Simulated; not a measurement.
Input:

LiCu$_{2}$P$_{2}$:
```yaml
crystal:
  lattice:
    - [-1.94937, 1.94937, 4.76411]
    - [1.94937, -1.94937, 4.76411]
    - [1.94937, 1.94937, -4.76411]
  atoms:
    - { symbol: P, position: [0.38675, 0.38675, 0.00000] }
    - { symbol: P, position: [0.61325, 0.61325, 0.00000] }
    - { symbol: Cu, position: [0.75000, 0.25000, 0.50000] }
    - { symbol: Cu, position: [0.25000, 0.75000, 0.50000] }
    - { symbol: Li, position: [0.00000, 0.00000, 0.00000] }
```

This is the PBE-relaxed structure.

Q: All from PBE (plane waves, PAW), unless another level is named. Give the electronic character.

A: metallic (no gap).

Q: And the density of states at the Fermi level?

A: 0.20 states/eV per atom (mean over ±0.08 eV).

Q: And the formation energy from the elements (no fitted shifts)?

A: -0.34 eV/atom.

Space group I4/mmm. The workflow started from an entry of the Crystallography Open Database (COD). Whether it is the stable phase at ambient conditions was not checked. The cell was relaxed with PBE under the symmetry of its start; whether a distortion lowers the energy is not shown. The run is not spin-polarised. The references are the lowest solids computed at this level, not always the standard phases.

Potentials: the later of the program's two PAW sets.
